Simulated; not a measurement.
With the unnamed program at the PBEsol level (PAW), V in the diamond structure (Fd-3m) relaxes to a = 5.361 Å. V has 4 nearest neighbours from 2.32 Å (tetrahedral).

Electronic character: metallic (no gap). The magnetic state found is ferromagnetic.

The start of the workflow was typed in or built on a structure type; neither database checked (COD, Materials Project) lists it. It is not the phase usual at ambient conditions (space group No. 229). The cell was relaxed with PBEsol under the symmetry of its start; whether a distortion lowers the energy is not shown. Magnetic state: ferromagnetic, chosen from 4 collinear starts compared on coarse meshes (ties went to the first, and starts can fall back to one state), not a proven ground state.

Potentials: the earlier of the program's two PAW sets. The files were generated under PBE; for other functionals the program regenerates the frozen cores, and for LDA and PBEsol the local potential too.
